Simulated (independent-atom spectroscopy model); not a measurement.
Calculated for a thin film: kinematic factor at the mean atomic weight, Rutherford cross section in the laboratory frame with L'Ecuyer screening, area = atoms × cross section. Energy loss, isotope splitting and nuclear resonances are left out, resolution is ideal, and atoms about as light as the ion give no peak. Conditions: 2.3 MeV ⁴He ions, scattering angle 160°.

Problem. Which composition gives this spectrum?

| energy (keV) | relative intensity |
| --- | --- |
| 2065 | 18.8 |
| 2129 | 100.0 |

In this model the signal per atom, relative to the largest, is 0.565 for the peak at 2065, 1.00 for the peak at 2129.

A. Nd₂Hg₃
B. NdHg₃
C. NdHg₂
D. Nd₂Hg

Solution. B. Assignments: 2065 Nd, 2129 Hg. Intensity over signal per atom gives Nd 18.8/0.565 ≈ 33, Hg 100.0/1.00 ≈ 100, in the ratio 1 : 3.
